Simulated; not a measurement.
### Question
IrW in space group Pmma (No. 51; Ir on 2f, W on 2e) is relaxed with DFT-r²SCAN with PAW potentials. What lattice parameters of the conventional cell result?

### Answer
a = 4.454 Å, b = 2.767 Å, c = 4.827 Å.

### Question
Give the free coordinates with the occupied sites.

### Answer
In one choice of origin and axes:

```json
[
 {"atom": "Ir", "site": "2f", "symmetry": "mm2", "x": "0.2500", "y": "0.5000", "z": "0.3233"},
 {"atom": "W", "site": "2e", "symmetry": "mm2", "x": "0.7500", "y": "0.0000", "z": "0.1725"}
]
```

The first step of the workflow began from a Materials Project structure, measured or hypothetical; the Crystallography Open Database files this formula in space group No. 51, but the cells were not matched. Its standing as an ambient phase is unchecked. The r²SCAN relaxation kept the symmetry of its start; whether a distortion lowers the energy is not shown. The run is not spin-polarised. Axis ratios of metals converge slowly with the k-mesh, so a and c are less sure than the volume. Scalar-relativistic: spin–orbit coupling is off unless named, which matters more the heavier the elements.

Potentials: the later of the program's two PAW sets.
